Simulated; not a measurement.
Re in space group P-6m2 (No. 187; Pearson symbol hP8) at seven volumes, PBEsol (plane waves, PAW), shape and atoms relaxed at each. One row is withheld.

```csv
V (Å³/atom),P (GPa)
13.246,45.30
13.683,?
14.119,12.76
14.556,0.00
14.993,-10.85
15.429,-20.06
15.866,-27.85
```

Q: Fit the shown pressures and predict the withheld one.

A: Third-order Birch–Murnaghan: P = (3/2)B₀(x^(7/2) − x^(5/2))[1 + (3/4)(B′ − 4)(x − 1)] with x = (V₀/V)^(2/3). Least squares on the six rows gives V₀ = 14.556 Å³/atom, B₀ = 390.6 GPa, B′ = 4.38. At V = 13.683, x = 1.0421 and P = 27.67 GPa. The run itself gave 27.74 GPa.

The start of the workflow was typed in or built on a structure type; neither database checked (COD, Materials Project) lists it. It is not the phase usual at ambient conditions (space group No. 194). The PBEsol relaxation kept the symmetry of its start; its stability against distortions is not shown here. The run is not spin-polarised. Scalar-relativistic: spin–orbit coupling is off unless named, which matters more the heavier the elements.

Potentials: the earlier of the program's two PAW sets. The files were generated under PBE; for other functionals the program regenerates the frozen cores, and for LDA and PBEsol the local potential too.
